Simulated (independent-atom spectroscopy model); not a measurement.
CaZnSiH₂O₅: photoelectron survey

Material: CaZnSiH₂O₅, density 3.231 g/cm³ (from a DFT-relaxed cell). Simulated without chemical shifts from Dirac-Slater cross sections, dipole angular factors and TPP-2M paths; analyser transmission is flat. The TPP-2M gap parameter is set to 0, which shortens the paths if the solid is an insulator. Listed are full shells bound by more than 14 eV, with kinetic energy above 150 eV and area above 1 % of the strongest (a doublet is listed only if both partners pass the cuts on binding and kinetic energy, and then whole if its stronger partner passes 1 %); Auger lines and the 2s levels of N, O and F are left out, and shallow levels are bands in real solids.

Conditions: photon energy 1486.7 eV, 54.7° between source and analyser.

```
binding energy (eV)  assignment  relative intensity
               25.4       Ca 3p                 4.8
               44.3       Ca 3s                 3.3
               88.6    Zn 3p3/2                17.2
               91.4    Zn 3p1/2                 8.9
               99.2    Si 2p3/2                 4.9
               99.8    Si 2p1/2                 2.5
              139.8       Zn 3s                 9.4
              149.7       Si 2s                 8.5
              346.2    Ca 2p3/2                25.9
              349.7    Ca 2p1/2                13.3
              438.4       Ca 2s                19.3
              532.0        O 1s               100.0
             1021.8    Zn 2p3/2                76.9
             1044.9    Zn 2p1/2                38.3
             1196.2       Zn 2s                17.7
```

Task: How do the shares of the listed intensity compare with the atomic fractions?

Result: Zn: 48.0 % of the intensity, 10.0 % of the atoms; O: 28.5 % of the intensity, 50.0 % of the atoms; Ca: 19.0 % of the intensity, 10.0 % of the atoms; Si: 4.5 % of the intensity, 10.0 % of the atoms. Subshell cross sections and mean free paths differ from peak to peak. No peak is listed for H (not excited, outside the range or under the cut).
